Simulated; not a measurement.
Input file for the program:

Input:
```yaml
crystal:
  lattice:
    - [0.0, 2.3912329925, 2.3912329925]
    - [2.3912329925, 0.0, 2.3912329925]
    - [2.3912329925, 2.3912329925, 0.0]
  atoms:
    - { symbol: B, position: [0.75, 0.75, 0.75] }
    - { symbol: As, position: [0.0, 0.0, 0.0] }
kpoints:
  mp_grid: { grid: [10, 10, 10] }
  band_path:
    path:
      - [[0.0, 0.0, 0.0], [0.5, 0.0, 0.5], [0.625, 0.25, 0.625]]  # Γ-X-U
      - [[0.375, 0.375, 0.75], [0.0, 0.0, 0.0], [0.5, 0.5, 0.5], [0.5, 0.25, 0.75], [0.5, 0.0, 0.5]]  # K-Γ-L-W-X
      - [VBM, CBM]
    npoints: 18
hamiltonian:
  xc: r2scan
  pseudopotentials: { paw: { folder: ./paw }, kind: paw }
scf:
  n_extra_bands: 8
  convergence: { dr2_threshold: 0.0000000001 }
  occupations: { method: fixed }
checkpoint: { write: static.run }
output:
  forces: true
  stress: true
  eigenvalues: true
  cutoff_correction: 700 eV
  dos:
    e_range: [-15.0, 12.0]
    de: 0.05
    nscf_kmesh: { grid: [15, 15, 15] }
    projected: { site_lists: { cell: [As, B] } }
```

Output (shortened):

```
Pseudopotential: B, paw, valence charge 3
Pseudopotential: As, paw, valence charge 15
Functional definition: r2SCAN
Crystal: 2 atoms, lattice volume = 27.346 Å³
Basis set: ecut = 500 eV, 725 PW (Γ), exchange–correlation on 100×100×100 points (64 copies of the dense FFT grid, shifted against one another)
Bands: 17, of which v1, the nominal top of the filled ones, is band 9 counted from 1 (8 counted from 0)
Symmetry: 24 space group operations
Space group: F-43m (ITA 216), of the structure as read, at distance tolerance 3.0e-5 Å
k-points: 47 of 1000 (time reversal used)
SCF iter   1: F=—  HF=-5021.662048 eV  |F-HF|=—  |Δ(HF+E_count)|=         —  Δρ=6.97e-2  dr2=1.63e0  dr2_τ=1.68e-1  ethr=3.10e-3  ⟨swp⟩=4.0  Hψ=3626  notcnv=0  defer=208
preconditioner: auto → none
SCF iter   2: F=—  HF=-5021.350628 eV  |F-HF|=—  |Δ(HF+E_count)|=   3.11e-1  Δρ=2.45e-2  dr2=1.19e-1  dr2_τ=9.32e-3  ethr=3.10e-3  ⟨swp⟩=2.0  Hψ=1340  notcnv=0  defer=244
SCF iter   3: F=—  HF=-5021.355180 eV  |F-HF|=—  |Δ(HF+E_count)|=   4.55e-3  Δρ=1.00e-2  dr2=1.83e-2  dr2_τ=8.40e-4  ethr=6.60e-4  ⟨swp⟩=3.0  Hψ=1170  notcnv=0  defer=275
SCF iter   4: F=—  HF=-5021.356226 eV  |F-HF|=—  |Δ(HF+E_count)|=   1.05e-3  Δρ=1.60e-3  dr2=4.35e-4  dr2_τ=9.04e-6  ethr=1.02e-4  ⟨swp⟩=3.6  Hψ=1208  notcnv=0  defer=275
SCF iter   5: F=—  HF=-5021.356204 eV  |F-HF|=—  |Δ(HF+E_count)|=   2.20e-5  Δρ=4.20e-4  dr2=1.94e-5  dr2_τ=3.13e-7  ethr=2.41e-6  ⟨swp⟩=2.0  Hψ=1170  notcnv=0  defer=275
SCF iter   6: F=—  HF=-5021.356219 eV  |F-HF|=—  |Δ(HF+E_count)|=   1.45e-5  Δρ=5.12e-5  dr2=6.34e-7  dr2_τ=1.07e-8  ethr=1.08e-7  ⟨swp⟩=2.0  Hψ=834  notcnv=0  defer=240
SCF iter   7: F=—  HF=-5021.356219 eV  |F-HF|=—  |Δ(HF+E_count)|=   1.37e-7  Δρ=4.75e-6  dr2=6.80e-9  dr2_τ=7.83e-11  ethr=3.52e-9  ⟨swp⟩=3.0  Hψ=1217  notcnv=0  defer=153
SCF iter   8: F=—  HF=-5021.356219 eV  |F-HF|=—  |Δ(HF+E_count)|=   1.95e-9  Δρ=5.68e-7  dr2=1.09e-10  dr2_τ=2.79e-12  ethr=3.78e-11  ⟨swp⟩=2.9  Hψ=1069  notcnv=0  defer=153
SCF iter   9: F=-5021.356219 eV  HF=-5021.356219 eV  |F-HF|=1.82e-12  |Δ(HF+E_count)|=  2.36e-11  Δρ=2.83e-8  dr2=8.75e-14  dr2_τ=3.02e-15  ethr=1.00e-12  ⟨swp⟩=9.5  Hψ=4386  notcnv=0
SCF 1 converged in 9 iterations: F = -5021.356219 eV  dr2 = 8.75e-14
NSCF: frozen V_eff on 16 k-points
NSCF: frozen V_eff on 16 k-points
NSCF: frozen V_eff on 16 k-points
NSCF: frozen V_eff on 1 k-points
NSCF: frozen V_eff on 3 k-points
NSCF: frozen V_eff on 13 k-points
NSCF: frozen V_eff on 11 k-points
NSCF: frozen V_eff on 4 k-points
NSCF: frozen V_eff on 13 k-points
NSCF: frozen V_eff on 9 k-points
NSCF: frozen V_eff on 5 k-points
NSCF: frozen V_eff on 6 k-points
NSCF: frozen V_eff on 4 k-points
NSCF: frozen V_eff on 4 k-points
NSCF: frozen V_eff on 6 k-points
NSCF: frozen V_eff on 4 k-points
NSCF: frozen V_eff on 6 k-points
NSCF: frozen V_eff on 4 k-points
NSCF: frozen V_eff on 129 k-points
NSCF: frozen V_eff on 120 k-points
SCF converged after 9 iterations
Free energy (F): -5021.356219 eV
Harris-Foulkes:  -5021.356219 eV  (|F-HF|=1.82e-12)
Internal energy: -5021.356219 eV  (E = F + TS)
E sigma→0 (E₀):  -5021.356219 eV
Estimated correction to a cutoff of 700 eV: -0.000939 eV
Fermi energy:    10.558909 eV
--- Per-component energies (eV) ---
  E_band       = -231.373143
  E_kinetic    = 146.435710
  E_local      = -1957.746261  (includes V_loc(G=0)·N_el)
  E_nonlocal   = -384.357175
  E_hartree    = 1103.072642
  E_xc         = -98.363455
  E_vxc        = -120.336734  (∫ρ·V_xc dr)
  E_paw        = -2105.119290  (= ΣΔE_a)
  E_vpaw       = -127.504411  (= ΣTr[D̂ρ^β])
  E_aug_tail   = 0.000018  (compensation charges beyond the density's cutoff)
  E_vtau       = 5.990421  (kinetic-family band-sum trace: ∫τ·v_τ [+ j·A + Jᵃ·Aᵃ] dr)
  E_ewald      = -1723.802571
  E_core_change = -1.475837  (= ΣΔE_core)
  E_smearing   =  0.000000  (= −TS)
  E_closure    =  0.000000  (closes the sum)
  Σ components = -5021.356219   (vs F -5021.356219, Δ=0.00e0)
  [band-id]    e_kinetic+e_local+e_nonlocal+2·e_hartree+e_vxc+e_vpaw+e_augmentation_tail+e_vtau = -231.373147   (vs E_band -231.373143, Δ=-4.60e-6)
--- Forces (eV/Å), atoms counted from 1 ---
  atom   1  B      0.00000000     0.00000000     0.00000000
  atom   2  As     0.00000000     0.00000000     0.00000000
  max |Σ_I F_I| component: 4.63e-16 eV/Å
--- Stress (GPa, compression-positive) ---
        0.006307       0.000000       0.000000
        0.000000       0.006307       0.000000
        0.000000       0.000000       0.006307
  P = ⅓ Tr σ = 0.0063 GPa (0.063 kbar)
--- Band table (eV; the first three rows and the last of 47) ---
  k-point 0: bands = ["-26.0812", "-26.0812", "-26.0812", "-26.0534", "-26.0534", "-5.5690", "10.5589", "10.5589", "10.5589", "13.9946", "13.9946", "13.9946", "15.6256", "20.9369", "24.1733", "24.1733", "25.8572"]
  k-point 1: bands = ["-26.0808", "-26.0803", "-26.0803", "-26.0533", "-26.0533", "-5.3971", "9.0878", "10.2377", "10.2377", "14.2210", "14.4188", "14.4188", "16.5181", "21.5879", "23.0971", "23.0971", "25.2864"]
  k-point 2: bands = ["-26.0799", "-26.0783", "-26.0783", "-26.0530", "-26.0530", "-4.8898", "6.6080", "9.6274", "9.6274", "14.0328", "15.1856", "15.1856", "18.2754", "22.3505", "22.3505", "22.5809", "25.2946"]
  k-point 46: bands = ["-26.0796", "-26.0711", "-26.0638", "-26.0569", "-26.0495", "-0.9842", "1.9163", "4.9726", "5.2343", "15.4452", "15.8114", "18.8286", "19.0061", "23.7488", "27.0343", "27.3732", "30.3740"]
```

Cost: very roughly 12 core-seconds on shared cores.

The r²SCAN relaxation kept the symmetry of its start; phonons on a q-mesh show no instability. Spin–orbit coupling is left out wherever it is not named.

Potentials: the earlier of the program's two PAW sets. The files were generated under PBE; for other functionals the program regenerates the frozen cores, and for LDA and PBEsol the local potential too.

The program is a plane-wave DFT code.
